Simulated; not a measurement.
A starting guess for BaF2:

```yaml
crystal:
  lattice:
    - [0.00000, 3.10005, 3.10005]
    - [3.10005, 0.00000, 3.10005]
    - [3.10005, 3.10005, 0.00000]
  atoms:
    - { symbol: Ba, position: [0.00000, 0.00000, 0.00000] }
    - { symbol: F, position: [0.25000, 0.25000, 0.25000] }
    - { symbol: F, position: [0.75000, 0.75000, 0.75000] }
```

Task: What pressure does plane-wave PAW PBEsol find here?

Result: -1.7 GPa.

Task: Cell and atoms are relaxed under the start's symmetry. What changes?

Result: The volume shrinks by 3.0 % and the energy changes by -3 meV/atom; space group Fm-3m. Structure at the end of this first relaxation, on a 7×7×7 k-mesh:
```yaml
crystal:
  lattice:
    - [0.00000, 3.06890, 3.06890]
    - [3.06890, 0.00000, 3.06890]
    - [3.06890, 3.06890, 0.00000]
  atoms:
    - { symbol: Ba, position: [0.00000, 0.00000, 0.00000] }
    - { symbol: F, position: [0.25000, 0.25000, 0.25000] }
    - { symbol: F, position: [0.75000, 0.75000, 0.75000] }
```

Symmetry was held in the PBEsol relaxation. Scalar-relativistic: spin–orbit coupling is off unless named, which matters more the heavier the elements.

Potentials: the later of the program's two PAW sets.
